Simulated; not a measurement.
A: KBr (rock salt), a = 6.6082 Å, b = 6.6082 Å, c = 6.6082 Å, α = 90.00°, β = 90.00°, γ = 90.00°
B: hypothetical MoTe$_{2}$ (fluorite type, space group Fm-3m), a = b = c = 6.6394 Å, α = β = γ = 90.00°
C: InP (zinc blende), a = 5.907 Å, b = 5.907 Å, c = 5.907 Å, α = 90.00°, β = 90.00°, γ = 90.00°
D: AgCl (rock salt), a = b = c = 5.5451 Å, α = β = γ = 90.00°

Scan: energy against volume (even scaling of the relaxed cell, symmetry kept). All come from one method, each on a k mesh of its own. All were relaxed with their symmetry unable to fall. MoTe2 is run without spin polarisation. MoTe2 was placed on the fluorite prototype; in this space group it isn't among the measured cells at hand, so it is a hypothetical phase, unless it forms under other conditions. Spin-orbit coupling is left out. The relaxation of AgCl began in P2_1/m and ended in this group.

### Question
Rank these by bulk modulus (fitted) (lowest first), as r2SCAN (plane waves to 500 eV, PAW, scalar-relativistic) gives it.

### Answer
A (15.9 GPa), D (50.5 GPa), C (68.0 GPa), B (91.6 GPa)

(Under strain, the slope of the energy per volume gives the stress and its curvature an elastic modulus.)
